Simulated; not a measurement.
Values for one crystal, relaxed and computed with PBEsol (plane waves, PAW); other levels are named.

```yaml
volume_per_atom: 27.26 Å³
electronic_character: metallic (no gap)
Elastic constants (relaxed ions, GPa): C11 = 194, C12 = 18.9, C44 = 16.3
Formation energy from the elements (no fitted shifts): -2.03 eV/atom
Young's modulus: 89.9 GPa
debye_temperature_from_the_elastic_constants: 252 K
hill_bulk_and_shear_moduli: 77.2 and 34.4 GPa
```

Task: Pick the material that matches.
A) CrGe, rock salt
B) SrCd2Ge2, I4/mmm (Sr on 2a, Ge on 4e, Cd on 4d)
C) LaSe, rock salt
D) NiSb, NiAs type

Result: C, LaSe, rock salt

Space group Fm-3m (rock salt). The workflow started from an entry of the Crystallography Open Database (COD). Whether it is the stable phase at ambient conditions was not checked. Symmetry was held in the PBEsol relaxation; whether a distortion lowers the energy is not shown. With an odd number of electrons in the cell and no spin polarisation, the count alone makes it a metal. As this level gives no gap, shear constants depend on the k-mesh and smearing (Fermi–Dirac, 0.1 eV here). The references are the lowest solids computed at this level, not always the standard phases. Spin–orbit coupling is left out wherever it is not named.

Potentials: the later of the program's two PAW sets.
